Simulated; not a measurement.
LaGdAl4Cu6: frames of a relaxation, 2 La, 2 Gd on the 4 sites of La, cell and atoms relaxed

Level of theory: PBE, collinear spin, scalar-relativistic; plane waves to 420 eV (PAW set soft_2), k-mesh 4×4×4.

Positions in Å and forces in eV/Å; free energies count from the last frame, each frame in a plane-wave basis chosen at its own cell.

```
24
Lattice="5.354 0.000 -4.185 -5.354 0.000 -4.185 0.000 8.945 0.000" Properties=species:S:1:pos:R:3:forces:R:3 pbc="T T T" step=1 dE=0.145eV
Al   -1.345    2.255   -2.093    0.166   -0.318   -0.082
Al    1.373    6.714   -2.102   -0.136    0.124    0.066
Al    1.361    6.677   -6.275    0.037    0.322    0.127
Al   -1.339    2.244   -6.287    0.173   -0.186    0.048
Al   -1.293    6.717   -2.127   -0.063    0.161    0.291
Al    1.366    2.239   -2.111   -0.285   -0.216    0.118
Al    1.312    2.205   -6.290    0.091   -0.099   -0.020
Al   -1.281    6.711   -6.271   -0.266    0.293    0.030
Cu    0.051    2.997   -4.195   -0.167   -0.110    0.053
Cu    2.701    7.504   -4.169    0.039    0.046   -0.136
Cu   -2.681    7.473   -4.168    0.032    0.227   -0.167
Cu    0.010    3.027   -0.006    0.020   -0.216    0.081
Cu   -0.001    5.887   -4.169    0.122    0.272   -0.016
Cu    2.673    1.487   -4.204    0.019   -0.343    0.035
Cu   -2.667    1.464   -4.204    0.001   -0.235    0.134
Cu    0.018    5.953    0.014   -0.002    0.130   -0.178
Cu    0.015    4.440   -2.071    0.020    0.231   -0.105
Cu    2.685    0.008   -2.101    0.034   -0.061    0.055
Cu   -2.664   -0.013   -2.085    0.011    0.069   -0.049
Cu   -0.025    4.494   -6.263    0.115   -0.231   -0.095
La    2.695    4.451   -4.187    0.033    0.328   -0.025
Gd    0.011    0.026    0.009   -0.014   -0.142   -0.076
Gd    0.007   -0.001   -4.194    0.016   -0.053    0.015
La   -2.668    4.462   -4.172    0.006    0.008   -0.103
```

```
24
Lattice="5.355 0.001 -4.177 -5.355 -0.001 -4.176 0.002 8.965 -0.001" Properties=species:S:1:pos:R:3:forces:R:3 pbc="T T T" step=4 dE=0.000eV
Al   -1.314    2.194   -2.090   -0.002    0.003    0.002
Al    1.342    6.770   -2.090   -0.001   -0.004    0.001
Al    1.342    6.770   -6.265    0.002   -0.005   -0.002
Al   -1.314    2.194   -6.265    0.001    0.001    0.000
Al   -1.313    6.768   -2.090   -0.002   -0.003   -0.001
Al    1.341    2.194   -2.090    0.001    0.003    0.001
Al    1.341    2.194   -6.266    0.003    0.003   -0.001
Al   -1.313    6.769   -6.265   -0.001    0.000   -0.004
Cu    0.016    2.972   -4.178   -0.006   -0.013    0.000
Cu    2.693    7.544   -4.178   -0.002    0.009   -0.001
Cu   -2.664    7.543   -4.178    0.003    0.007    0.001
Cu    0.014    2.971   -0.001   -0.001   -0.013   -0.002
Cu    0.014    5.990   -4.177    0.001    0.017   -0.002
Cu    2.690    1.421   -4.178    0.001   -0.010    0.001
Cu   -2.666    1.420   -4.177    0.003   -0.010   -0.001
Cu    0.015    5.992   -0.001   -0.002    0.013    0.001
Cu    0.014    4.481   -2.089    0.000    0.000   -0.001
Cu    2.691    0.000   -2.090   -0.001    0.000    0.001
Cu   -2.663   -0.002   -2.089   -0.003    0.003    0.001
Cu    0.012    4.482   -6.266    0.005   -0.002   -0.003
La    2.693    4.483   -4.178    0.000   -0.002   -0.002
Gd    0.012   -0.001   -0.002    0.001    0.002    0.003
Gd    0.013   -0.001   -4.178    0.000    0.001    0.001
La   -2.664    4.481   -4.179    0.000    0.000    0.006
```

Caveats: Gd without a U keeps its half-filled shell, but its 4f levels lie too near the Fermi level; open f or d shells may hold a state above the lowest.

Cost: the PBE cell relaxation behind this (24 atoms in its input) took 4.9 min on 8 threads of Intel Xeon 6975P-C (Granite Rapids), with a peak memory of 5.7 GiB. Command: `dft run input.yaml --threads 8 --pin off --max-ram 14336MiB --backend cpu --events-out ev --progress --plain --runs-dir out`. The host was shared, and the program was a development build.
